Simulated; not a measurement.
## Data sheet: AlNi (DFT)

AlNi:
```xyz
2
Lattice="0.0000 2.4025 2.4025 2.4025 0.0000 2.4025 2.4025 2.4025 0.0000" Properties=species:S:1:pos:R:3 pbc="T T T"
Ni     0.0000     0.0000     0.0000
Al     2.4025     2.4025     2.4025
```

Space group Fm-3m (No. 225), rock salt; conventional cell a = 4.8050 Å, b = 4.8050 Å, c = 4.8050 Å, α = 90.00°, β = 90.00°, γ = 90.00°.

Method: r²SCAN in a plane-wave PAW code. Structure relaxed to zero pressure with the same functional. Other levels are named where they apply.

### Cell and energy

```
Quantity                                                      Result
-----------------------------------------------------  -------------
Volume per atom                                             13.87 Å³
Density                                                   5.13 g/cm³
Formation energy from the elements (no fitted shifts)  0.061 eV/atom
```

### Electronic structure

```
Item                                                                        Result
------------------------------------  --------------------------------------------
Electronic character                                             metallic (no gap)
Density of states at the Fermi level  0.34 states/eV per atom (mean over ±0.08 eV)
```

### Magnetism

```
Item                                              Result
--------------  ----------------------------------------
Magnetic order  non-magnetic (starting moments vanished)
```

### Mechanics

```
Property                                                               Result
-------------------------------------  --------------------------------------
Bulk modulus (Birch–Murnaghan fit)                                  1200 kbar
Pressure derivative B′                                                    4.3
Elastic constants (relaxed ions, GPa)      C11 = 249, C12 = 55.4, C44 = -33.1
Mechanical stability                   unstable (C has a negative eigenvalue)
```

### Charges

```
Property                     Result
-------------  --------------------
Bader charges  Ni -1.60, Al +1.60 e
```

The start of the workflow was typed in or built on a structure type; neither database checked (COD, Materials Project) lists it. It is not the phase usual at ambient conditions (space group No. 221). The cell was relaxed with r²SCAN under the symmetry of its start. The workflow began spin-polarised and lost its moments. As this level gives no gap, shear constants depend on the k-mesh and smearing (Fermi–Dirac, 0.1 eV here). The references are the lowest solids computed at this level, not always the standard phases.

Potentials: the earlier of the program's two PAW sets. The files were generated under PBE; for other functionals the program regenerates the frozen cores, and for LDA and PBEsol the local potential too.
